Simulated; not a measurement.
CoF2:
```
CoF2
1.0
    3.29745    -3.29745     0.00000
    3.29745     3.29745     0.00000
    0.00000     0.00000     3.18501
Co F
2 4
Direct
  0.00000   0.00000   0.00000
  0.50000   0.50000   0.50000
  0.69612   0.69612   0.00000
  0.30388   0.30388   0.00000
  0.80388   0.19612   0.50000
  0.19612   0.80388   0.50000
```
The run is spin-polarised; directions of the spins, atom by atom: ↑ ↓ 0 0 0 0.

Relaxed with r²SCAN. Special points in fractions of this cell's reciprocal vectors: Γ (0.000, 0.000, 0.000); Y (-0.500, 0.500, 0.000); C0 (-0.500, 0.500, 0.000); Σ0 (0.500, 0.500, 0.000); Z (0.000, 0.000, 0.500); A0 (0.500, 0.500, 0.500); E0 (-0.500, 0.500, 0.500); T (-0.500, 0.500, 0.500); S (0.000, 0.500, 0.000); R (0.000, 0.500, 0.500).

Question: List the band energies nearest the valence-band maximum at these points for DFT-r²SCAN with PAW potentials.

Answer: In eV from the valence-band maximum; about four levels below and three above (degenerate sets whole), none deeper than 8.9 eV; points with the same levels are listed once.

```
k                            below           above
----  ----------------------------  --------------
Γ ↑   -1.81 -1.81 -1.48 -0.49 0.00  2.04 3.18 3.35
Y ↑         -1.80 -1.49 -0.36 0.00  2.01 2.83 3.59
Z ↑         -1.44 -1.40 -0.10 0.00  1.82 2.95 3.19
A0 ↑       -1.59 -1.25 -0.11 -0.10  1.75 3.15 3.15
S ↑        -1.38 -1.25 -0.47 -0.19  1.99 3.23 3.56
R ↑        -1.60 -1.22 -0.06 -0.01  1.78 3.20 3.29
```

Space group P4_2/mnm (rutile). The first step of the workflow began from a Materials Project structure, measured or hypothetical; the Crystallography Open Database files this formula in space group No. 136, but the cells were not matched. Its standing as an ambient phase is unchecked. The cell was relaxed with r²SCAN under the symmetry of its start, as lowered by the spin order; its stability against distortions is not shown here. The final state is antiferromagnetic, chosen from 2 collinear starts compared on coarse meshes (ties went to the first, and starts can fall back to one state), not a proven ground state. Other orbital occupations within this spin state were not tried. No Hubbard U is applied. Point labels and valley counts follow the cell and symmetry of the run, lower than the named group.

Potentials: the later of the program's two PAW sets.
